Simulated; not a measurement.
AlCl3 in space group C2/m (No. 12; Al on 4g, Cl on 4i, Cl on 8j), the unnamed program at the LDA level (PAW). The conduction-band minimum lies at L2, with 2 equivalent valleys. Second derivatives d²E/dk² of the lowest band at one valley (eV·Å²), along Cartesian directions:

```csv
direction,d²E/dk²
[100],9.812
[010],7.363
[001],9.151
[110],7.092
[101],9.989
[011],6.087
```

Question: Find the principal effective masses, the density-of-states mass and the conductivity mass.

Answer: Off-diagonal terms follow from H_xy = H[110] − (H_xx + H_yy)/2, and m*/mₑ = 7.620 eV·Å² over each eigenvalue: 0.66, 0.84, 1.3. One valley's DOS mass (m₁m₂m₃)^(1/3) = 0.91, conductivity mass 3/(Σ 1/mᵢ) = 0.87 mₑ.

Question: What effective density of states Nc follows at 300 K for parabolic valleys?

Answer: Nc = 2.509e19 × 2 × (0.91)^(3/2) ≈ 4.4e19 cm⁻³.

Question: With the computed static dielectric constant 5.67 (mean of the diagonal), estimate a hydrogenic donor's binding energy and radius.

Answer: E = 13.606 eV × 0.87/5.67² ≈ 370 meV; a = 0.529 Å × ε/m* ≈ 3.4 Å. Semilocal masses tend to be too small where the gap is.

The workflow started from a Materials Project entry (that database holds measured and hypothetical structures alike); the Crystallography Open Database files this formula in space group No. 12, but the cells were not matched. Its standing as an ambient phase is unchecked. Symmetry was held in the LDA relaxation; phonons on a q-mesh show no instability. A crystal of weakly bound layers computed without a dispersion correction: the cell and the soft elastic constants depend strongly on that.

Potentials: the later of the program's two PAW sets.
